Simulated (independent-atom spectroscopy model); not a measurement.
Simulated: angle-resolved photoelectron peak ratio of a uniform film on a substrate, with effective attenuation lengths from TPP-2M inelastic mean free paths (nominal band gaps) corrected for elastic scattering by the single-scattering albedo, Dirac-Hartree-Slater cross sections, magic-angle geometry in the dipole approximation. Angles are from the surface normal. Film SrTiO₃ (4.69 g/cm³) on GaN (6.15 g/cm³), photon energy 1486.7 eV, peaks O 1s (film) and Ga 2p3/2 (substrate).

Attenuation lengths: 1.64 nm for the film peak in the film, 0.769 nm for the substrate peak in the film and 0.707 nm in the substrate.

Question: The model is R = R∞·[1 − exp(−d/(L_f cos θ))]/exp(−d/(L_s cos θ)), with L_f and L_s the lengths of the film and substrate peaks in the film, and R∞ = 0.3321 the ratio of the two bulk signals. How thick is the film?

```tsv
emission angle (°)	film/substrate ratio
0	0.818
10	0.847
20	0.943
30	1.15
40	1.56
45	1.94
50	2.55
55	3.63
```

Answer: d = 1.2 nm. At normal emission 1 − exp(−d/L_f) = 0.518 and exp(−d/L_s) = 0.210, which gives R ≈ 0.818.
